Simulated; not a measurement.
According to PBE in a plane-wave PAW code, C in the hexagonal phase (P6_3/mmc; C on 6h) relaxes to a = 4.457 Å, c = 2.530 Å.

It is gapped at this level: 2.27 eV (direct). The valence maximum lies at Γ and the conduction minimum at Γ. The electron mass is 0.14, 0.14, 1.2 mₑ (principal values).

The bulk modulus is 3150 kbar.

The start of the workflow was typed in or built on a structure type. Its sites differ from those of the usual phase in this space group: another stacking or structure type. Symmetry was held in the PBE relaxation; its stability against distortions is not shown here.

Potentials: the earlier of the program's two PAW sets.
